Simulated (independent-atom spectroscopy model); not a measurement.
Calculated by the mixture rule from the Elam, Ravel and Sieber tables (narrow beam).

Q: What fraction of a narrow beam of 375 keV photons passes 9.9 mm of ThPS (density 7.54 g/cm³)?

A: The formula mass is 295.1 g/mol (xraylib weights).

```csv
element,atoms,mass fraction,μ/ρ (cm²/g),product
Th,1,0.7863,0.3149,0.2476
P,1,0.1050,0.09615,0.01010
S,1,0.1087,0.09935,0.01080
```

The sum is μ/ρ = 0.2685 cm²/g, so μ = 2.025 cm⁻¹ and the transmission is exp(−μt) = 0.135.
